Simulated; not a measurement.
ZrSiO4 (zircon type, space group I4_1/amd)

```xyz
12
Lattice="-3.3387 3.3387 3.0117 3.3387 -3.3387 3.0117 3.3387 3.3387 -3.0117" Properties=species:S:1:pos:R:3 pbc="T T T"
O      3.3387     2.1117    -1.0863
O      3.3387     1.2271     2.5921
O      3.3387    -1.2271     2.5921
O      0.0000     1.2271     1.9255
O      1.2271     0.0000     4.0980
O      4.5658     0.0000     0.4196
O      2.1117     0.0000     0.4196
O      2.1117     3.3387     1.0863
Si     0.0000     0.0000     3.0117
Si     3.3387     0.0000     1.5059
Zr     0.0000     3.3387     1.5059
Zr     0.0000     0.0000     0.0000
```

Equation-of-state scan: isotropic scaling of the cell above, V₀ being its volume. The atoms relax within the cell's symmetry.

All values below come from PBE (plane waves to 420 eV, PAW, scalar-relativistic). k mesh 6×6×6 (Γ-centred), Fermi-Dirac smearing 0.05 eV. E stands for the smeared free energy. Compression counts positive. With the shape held, the modulus is that of even scaling; a crystal free to change shape is softer. ZrSiO4 is run without spin polarisation. ZrSiO4 was relaxed with its symmetry unable to fall. ΔE is measured from the relaxed starting cell.

```csv
V (Å³/atom),ΔE (meV/atom)
9.400,254.6
9.699,167.2
9.997,101.4
10.295,withheld
10.594,22.8
10.892,5.4
11.191,0.0
11.489,4.9
11.788,18.7
12.086,40.2
12.384,68.3
12.683,102.0
12.981,140.5
```

**Question.** Fit a third-order Birch-Murnaghan form (E₀, V₀, B₀, B₀′ free) to the given rows and predict ΔE at V = 10.295.

**Answer.** Least squares on the 12 given rows: ΔE = E₀ + (9V₀B₀/16)·y²·[2 + (B₀′ − 4)y], y = (V₀/V)^(2/3) − 1, with V₀ = 11.192 Å³/atom, B₀ = 206.7 GPa (160.2 GPa = 1 eV/Å³; the term in eV is multiplied by 1000), B₀′ = 4.49, E₀ = 0.09 meV/atom; root-mean-square residual 0.12 meV/atom. At 10.295 the fit gives 54.1 meV/atom; the calculation gives 54.1 meV/atom, the same to the digits shown. For the pressure the fit gives 20.8 GPa against the computed 20.9 GPa.

(Under strain, the slope of the energy per volume gives the stress and its curvature an elastic modulus.)
